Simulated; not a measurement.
What settings do to one calculation: perovskite alloy of SrTiO3 and CaTiO3 (1 of 2 Sr sites exchanged), 10 atoms with displaced atoms

unnamed code (PAW, plane waves), atoms fixed. The base input:

```yaml
crystal:
  lattice:
    - [7.713678, 0.000000, 0.000000]
    - [0.000000, 3.856839, 0.000000]
    - [0.000000, 0.000000, 3.856839]
  atoms:
    - { symbol: Sr, position: [0.014319, 0.982503, 0.999276] }
    - { symbol: Ca, position: [0.502048, 0.985670, 0.984733] }
    - { symbol: Ti, position: [0.266323, 0.483459, 0.523456] }
    - { symbol: Ti, position: [0.738396, 0.506714, 0.510750] }
    - { symbol: O, position: [0.234749, 0.533263, 0.009559] }
    - { symbol: O, position: [0.753337, 0.487565, 0.011025] }
    - { symbol: O, position: [0.989550, 0.507881, 0.521601] }
    - { symbol: O, position: [0.496297, 0.510312, 0.510957] }
    - { symbol: O, position: [0.265819, 0.016395, 0.478503] }
    - { symbol: O, position: [0.764360, 0.003471, 0.483544] }
kpoints:
  mp_grid: { grid: [2, 2, 2], shift: [0.5, 0.5, 0.5] }
hamiltonian:
  xc: pbesol
scf:
  occupations: { method: fermi_dirac, width: 0.01 }
output:
  forces: true
  eigenvalues: true
  stress: true
  populations: true
```

Command:

```sh
dft run in.yaml --threads 7 --pin off --max-ram 13300MiB --runs-dir r --events-out ev --progress --plain
```

It converged in 7 iterations and 1 s of wall time on 7 threads of a Neoverse-V2 processor, on a host shared with other runs; peak host memory 0.57 GiB; largest force component 4.98 eV/Å, pressure 3.72 GPa. The cutoff was the default, 420 eV. The base isn't a converged reference: it has few k points, and its atoms are unrelaxed. Each run below changes the keys shown and caps the iterations.

```tsv
run	changed	ending	iterations	free energy less the base (meV per atom)	rms change of forces (eV/Å)	change of pressure (GPa)	wall time (s, shared host)
1	width 1.0 eV, max_iter 90	converged	7	-260.1	0.949	7.81	0.9 CPU
2	dr2_threshold 1e-09, max_iter 100, total_charge 6	converged	21	other zero	1.502	60.06	1.3 CPU
3	mixing algorithm broyden, dr2_threshold 1e-12, max_iter 100	converged	15	0.0	0.000	0.00	1.1 CPU
4	mixing beta 1.0, ecutrho_ratio 1, max_iter 80	converged	10	-170.7	0.188	3.05	1 CPU
5	n_extra_bands 4, occupations fixed, max_iter 100	converged	9	0.0	0.000	0.00	1 CPU
6	max_iter 100, total_charge 1	converged	10	other zero	0.841	9.93	1.2 CPU
7	xc pbe, dr2_threshold 0.0001, max_iter 100	converged	6	other zero	0.050	6.32	0.8 CPU
8	mixing algorithm anderson, xc r2scan, max_iter 90	converged	9	other zero	0.174	2.23	2.5 CPU
```

«Other zero»: another functional, charge or dispersion term moves the zero of energy, so the difference says nothing of accuracy.

**Question.** Which changes leave the result alone, and which of the same physical model moves the forces most?

**Answer.** The forces move by under 0.002 eV/Å in runs 3, 5. Run 1 (width 1.0 eV, max_iter 90) moves them most among the runs with the same functional, charge and dispersion term, by 0.949 eV/Å.
